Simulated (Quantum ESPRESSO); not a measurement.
```yaml
crystal:
  lattice:
    - [-2.78585, 2.78585, 3.97087]
    - [2.78585, -2.78585, 3.97087]
    - [2.78585, 2.78585, -3.97087]
  atoms:
    - { symbol: Sr, position: [0.75000, 0.25000, 0.50000] }
    - { symbol: Sr, position: [0.25000, 0.75000, 0.50000] }
    - { symbol: Ta, position: [0.50000, 0.50000, 0.00000] }
    - { symbol: Ga, position: [0.00000, 0.00000, 0.00000] }
    - { symbol: O, position: [0.77787, 0.72212, 0.49999] }
    - { symbol: O, position: [0.22213, 0.27788, 0.50001] }
    - { symbol: O, position: [0.72212, 0.22213, 0.94425] }
    - { symbol: O, position: [0.27788, 0.77787, 0.05575] }
    - { symbol: O, position: [0.25022, 0.25022, 0.00000] }
    - { symbol: O, position: [0.74978, 0.74978, 0.00000] }
```
The cell comes from the Materials Project (a computed structure). It is Sr2TaGaO6 in I4/m; whether this form has been observed was not checked. Stability against distortions was not tested. The run has no spin polarisation.

A lattice sum over point charges, one formal value an element (Sr +2, Ta +5, Ga +3, O -2), with no Sternheimer factor, costs far less than a self-consistent run. Taken along the main axis of each site's self-consistent tensor, it gives:

```
site                   V along that axis, point charges (a.u.)
---------------------  ---------------------------------------
Sr (atoms 1, 2)                                         -0.005
Ta (atom 3)                                              0.001
Ga (atom 4)                                              0.001
O1 (atoms 5, 6, 7, 8)                                    0.193
O2 (atoms 9, 10)                                         0.202
```

Question: How do the values of the PAW reconstruction of the field gradient on a scalar-relativistic PBE ground state (a modified build of Quantum ESPRESSO, JTH datasets) compare?

Answer: 
```csv
site,"Vzz, PAW (a.u.)",PAW over point charges
Sr,-0.214,45
Ta,0.093,–
Ga,0.032,–
O1,0.375,1.9
O2,0.355,1.8
```
  Cores are frozen. Against all-electron runs on small test molecules, this scheme's |Vzz| missed by −8 % on Ga, −2 to +6 % on O. Sr, Ta had no test against all-electron runs. Spin–orbit coupling is left out, a limit on Ta.
